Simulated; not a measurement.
SnTe:
```
CELL_PARAMETERS angstrom
      2.24504     1.29617     3.77392
     -2.24504     1.29617     3.77392
      0.00000    -2.59235     3.77392
ATOMIC_POSITIONS crystal
  Sn 0.23861 0.23861 0.23861
  Te 0.76139 0.76139 0.76139
```

Relaxed with r²SCAN. Special points in fractions of this cell's reciprocal vectors: Γ (0.000, 0.000, 0.000); T (0.500, 0.500, 0.500); H2 (0.755, 0.245, 0.500); H0 (0.500, -0.245, 0.245); L (0.500, 0.000, 0.000); S0 (0.373, -0.373, 0.000); S2 (0.627, 0.000, 0.373); F (0.500, 0.000, 0.500).

Task: List the band energies nearest the valence-band maximum at these points for the unnamed program at the r²SCAN with spin–orbit coupling level (PAW).

Result: In eV from the valence-band maximum; about four levels below and three above (degenerate sets whole), none deeper than 8.9 eV; points with the same levels are listed once.

| k | below | above |
|---|---|---|
| Γ | -1.94 -1.94 -1.89 -1.89 | 2.74 2.74 3.44 3.44 |
| T | -1.60 -1.60 -0.16 -0.16 | 0.58 0.58 0.94 0.94 |
| H2 | -4.63 -4.58 -0.97 -0.89 | 1.16 1.18 4.73 4.74 |
| L | -1.81 -1.81 -0.03 -0.03 | 0.33 0.33 0.73 0.73 |
| S0 | -3.37 -3.18 -2.63 -2.46 | 2.77 3.06 3.27 |
| F | -3.88 -3.88 -3.44 -3.44 | 2.45 2.45 4.83 4.83 |

Space group R3m. The cell was built by filling the α-GeTe structure type with these elements, then relaxed. SnTe is known to take this ferroelectric, rhombohedral form at low temperature; the phase usual at ambient conditions is rock salt (space group No. 225). The r²SCAN relaxation kept the symmetry of its start; of distortions, only those at the zone centre were tested.

Potentials: the later of the program's two PAW sets.
